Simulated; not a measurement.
Input and command of a calculation (plane waves; scalar-relativistic PAW potentials unless the input names others):

```yaml
crystal:
  lattice:
    - [4.6191201024, 0.0, 0.0]
    - [0.0, 4.6191201024, 0.0]
    - [0.0, 0.0, 4.6191201024]
  atoms:
    - { symbol: Hg, position: [0.0, 0.5, 0.5] }
    - { symbol: Hg, position: [0.5, 0.0, 0.5] }
    - { symbol: Hg, position: [0.5, 0.5, 0.0] }
    - { symbol: Se, position: [0.0, 0.0, 0.0] }
basis:
  ecutwfc: "80 eV"
kpoints:
  mp_grid: { grid: [10, 10, 10] }
hamiltonian:
  xc: pbe
scf:
  occupations: { method: gaussian, width: 0.1 }
  max_iter: 80
output:
  forces: true
  eigenvalues: true
  stress: true
```

```bash
dft run input.yaml --threads 1 --pin off --max-ram 2560MiB --backend cpu --events-out ev --progress --plain --runs-dir out
```

Abridged log:
```
Pseudopotentials: kind: paw
Pseudopotential: Hg, paw, valence charge 20, recommended cutoff 420 eV (normal)
Pseudopotential: Se, paw, valence charge 16, recommended cutoff 420 eV (normal)
Functional definition: PBE
Crystal: 4 atoms, lattice volume = 98.555 Å³
Basis set: ecut = 80 eV, 171 PW (Γ), exchange–correlation on 30×30×30 points (8 copies of the dense FFT grid, shifted against one another)
Bands: 46, of which v1, the nominal top of the filled ones, is band 38 counted from 1 (37 counted from 0)
Symmetry: 48 space group operations
Space group: Pm-3m (ITA 221), of the structure as read, at distance tolerance 4.6e-5 Å
k-points: 56 of 1000
Initial density: superposition of atomic densities (neutral atoms: chi_scale 0, normalization atom), corrected by the library's trained network
Initial wavefunctions: pseudopotential atomic-orbital guess
Functional: x = pbe(κ = 0.804, μ = 0.21951497), c = pbe(β = 0.06672455)
SCF iter   1: F=—  HF=-46009.303449 eV  |F-HF|=—  |Δ(HF+E_count)|=         —  Δρ=1.08e0  dr2=1.16e3  ethr=1.77e-3  ⟨swp⟩=1.0  Hψ=9001  notcnv=0
SCF iter   2: F=—  HF=-45230.498706 eV  |F-HF|=—  |Δ(HF+E_count)|=    7.79e2  Δρ=1.40e-1  dr2=2.52e1  ethr=1.77e-3  ⟨swp⟩=3.5  Hψ=9490  notcnv=0  defer=129
SCF iter   3: F=—  HF=-45220.869314 eV  |F-HF|=—  |Δ(HF+E_count)|=    9.63e0  Δρ=6.63e-2  dr2=8.76e0  ethr=1.77e-3  ⟨swp⟩=3.7  Hψ=6239  notcnv=0  defer=132
SCF iter   4: F=—  HF=-45218.568354 eV  |F-HF|=—  |Δ(HF+E_count)|=    2.30e0  Δρ=1.06e-2  dr2=1.33e-1  ethr=1.77e-3  ⟨swp⟩=2.1  Hψ=4539  notcnv=0  defer=119
SCF iter   5: F=—  HF=-45218.568803 eV  |F-HF|=—  |Δ(HF+E_count)|=   4.50e-4  Δρ=1.65e-3  dr2=3.46e-3  ethr=1.75e-4  ⟨swp⟩=2.0  Hψ=3308  notcnv=0  defer=117
SCF iter   6: F=—  HF=-45218.568201 eV  |F-HF|=—  |Δ(HF+E_count)|=   6.03e-4  Δρ=6.19e-4  dr2=9.75e-4  ethr=4.56e-6  ⟨swp⟩=2.0  Hψ=3491  notcnv=0  defer=117
SCF iter   7: F=—  HF=-45218.568073 eV  |F-HF|=—  |Δ(HF+E_count)|=   1.28e-4  Δρ=8.24e-5  dr2=1.36e-5  ethr=1.28e-6  ⟨swp⟩=1.8  Hψ=2565  notcnv=0  defer=117
SCF iter   8: F=—  HF=-45218.575581 eV  |F-HF|=—  |Δ(HF+E_count)|=   7.51e-3  Δρ=2.11e-4  dr2=4.15e-5  ethr=1.79e-8  ⟨swp⟩=3.0  Hψ=5210  notcnv=0  defer=117
SCF iter   9: F=—  HF=-45218.575581 eV  |F-HF|=—  |Δ(HF+E_count)|=   2.56e-7  Δρ=1.93e-4  dr2=3.47e-5  ethr=1.79e-8  ⟨swp⟩=1.0  Hψ=2459  notcnv=0  defer=117
SCF iter  10: F=—  HF=-45218.575581 eV  |F-HF|=—  |Δ(HF+E_count)|=   2.70e-7  Δρ=1.36e-4  dr2=1.68e-5  ethr=1.79e-8  ⟨swp⟩=1.0  Hψ=2459  notcnv=0  defer=117
SCF iter  11: F=—  HF=-45218.575581 eV  |F-HF|=—  |Δ(HF+E_count)|=   3.32e-7  Δρ=4.43e-5  dr2=1.79e-6  ethr=1.79e-8  ⟨swp⟩=1.1  Hψ=2463  notcnv=0  defer=117
SCF iter  12: F=-45218.575581 eV  HF=-45218.575581 eV  |F-HF|=1.82e-9  |Δ(HF+E_count)|=   1.91e-8  Δρ=7.41e-6  dr2=4.99e-8  ethr=1.32e-10  ⟨swp⟩=8.4  Hψ=9623  notcnv=0
SCF 1 converged in 12 iterations: F = -45218.575581 eV  dr2 = 4.99e-8
SCF converged after 12 iterations
Free energy (F): -45218.575581 eV
Harris-Foulkes:  -45218.575581 eV  (|F-HF|=1.82e-9)
Internal energy: -45218.551217 eV  (E = F + TS)
E sigma→0 (E₀):  -45218.563399 eV
Entropy (-TS):   -0.024364 eV (-6.091 meV/atom)
Fermi energy:    16.128724 eV
--- Forces (eV/Å), atoms counted from 1 ---
  atom   1  Hg     0.00000000     0.00000000     0.00000000
  atom   2  Hg     0.00000000     0.00000000     0.00000000
  atom   3  Hg     0.00000000     0.00000000     0.00000000
  atom   4  Se     0.00000000     0.00000000     0.00000000
--- Stress (GPa, compression-positive) ---
      -48.853096       0.000000       0.000000
        0.000000     -48.853096       0.000000
        0.000000       0.000000     -48.853096
  P = ⅓ Tr σ = -48.8531 GPa (-488.531 kbar)
```

Task: What should be changed?

Result: The fault is a cutoff far too low (basis.ecutwfc: 420 → "80 eV", the first being the value of the sound run). Setting it back cures it. The log, from which this was withheld above, says: «Warning: basis.ecutwfc = 80 eV is below the records' recommended 420 eV, and the density's cutoff is lower with it unless basis.ecutrho_ratio is high enough to keep the records' density cutoff: compare with a run at a higher cutoff» The run converged all the same, with an energy at zero smearing 422.5 eV/atom above the reference's, pressure -48.85 GPa, largest force 0.000 eV/Å, no gap on the mesh, so convergence alone doesn't show that an input is right. A reference run on usual settings, whose relaxation ended at this geometry, converged, and the end of its own relaxation has pressure -0.01 GPa, largest force 0.000 eV/Å, no gap on the mesh.

The run took 2.9 s on 1 thread of Arm Neoverse V1, on a shared host, peak memory 0.29 GiB.